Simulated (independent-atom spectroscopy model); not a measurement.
## SrPd: photoelectron survey

Material: SrPd, density 5.911 g/cm³ (from a DFT-relaxed cell). Peak areas are calculated for a homogeneous solid (computed cross sections, dipole angular factors, TPP-2M paths, tabulated binding energies of the elements, no chemical shifts). The TPP-2M gap parameter is set to 0, which shortens the paths if the solid is an insulator. At this photon energy non-dipole terms are ignored and TPP-2M is extrapolated. Listed are full shells bound by more than 14 eV, with kinetic energy above 150 eV and area above 1 % of the strongest (a doublet is listed only if both partners pass the cuts on binding and kinetic energy, and then whole if its stronger partner passes 1 %); Auger lines and the 2s levels of N, O and F are left out, and shallow levels are bands in real solids.

Input settings:

```yaml
task: "xps"
elements: ["Sr", "Pd"]
counts: [1, 1]
density: 5.911   # g/cm^3
photon_energy: 5414.7   # eV
source_analyser_angle: 54.7   # deg
valence_electrons: 12
tpp_gap_parameter: 0.0   # eV
```

Conditions: photon energy 5414.7 eV, 54.7° between source and analyser.

```
binding energy (eV)  assignment  relative intensity
               20.1    Sr 4p3/2                 1.4
               21.6    Sr 4p1/2                0.79
               38.9       Sr 4s                 1.6
               50.9    Pd 4p3/2                 4.5
               55.7    Pd 4p1/2                 2.5
               87.1       Pd 4s                 3.5
              134.2    Sr 3d5/2                 2.0
              136.0    Sr 3d3/2                 1.4
              270.0    Sr 3p3/2                11.8
              280.3    Sr 3p1/2                 6.5
              335.2    Pd 3d5/2                 8.4
              340.5    Pd 3d3/2                 6.0
              358.7       Sr 3s                10.3
              532.3    Pd 3p3/2                26.5
              559.9    Pd 3p1/2                14.6
              671.6       Pd 3s                17.0
             1940.0    Sr 2p3/2                63.2
             2007.0    Sr 2p1/2                34.2
             2216.0       Sr 2s                40.5
             3173.0    Pd 2p3/2               100.0
             3330.0    Pd 2p1/2                52.5
             3604.0       Pd 2s                38.2
```

Problem. How do the shares of the listed intensity compare with the atomic fractions?

Solution. Pd: 61.2 % of the intensity, 50.0 % of the atoms; Sr: 38.8 % of the intensity, 50.0 % of the atoms. Subshell cross sections and mean free paths differ from peak to peak.
